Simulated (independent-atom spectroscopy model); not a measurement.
# Angle-resolved photoemission from 2.6 nm In₂O₃ on Si

Simulated: angle-resolved photoelectron peak ratio of a uniform film on a substrate, with effective attenuation lengths from TPP-2M inelastic mean free paths (nominal band gaps) corrected for elastic scattering by the single-scattering albedo, Dirac-Hartree-Slater cross sections, magic-angle geometry in the dipole approximation. Angles are from the surface normal. Film In₂O₃ (6.73 g/cm³) on Si (2.33 g/cm³), photon energy 1486.7 eV, peaks In 3d5/2 (film) and Si 2s (substrate).

Attenuation lengths: 1.57 nm for the film peak in the film, 1.93 nm for the substrate peak in the film and 2.75 nm in the substrate.

The ratio is R = R∞·[1 − exp(−d/(L_f cos θ))]/exp(−d/(L_s cos θ)), with L_f and L_s the first two lengths and R∞ = 4.564 the ratio of the bulk signals, which holds the third.

| emission angle (°) | film/substrate ratio |
| --- | --- |
| 0 | 14.2 |
| 10 | 14.6 |
| 20 | 15.8 |
| 30 | 18.4 |
| 40 | 23.4 |
| 45 | 27.7 |
| 50 | 34.2 |
| 55 | 45.0 |
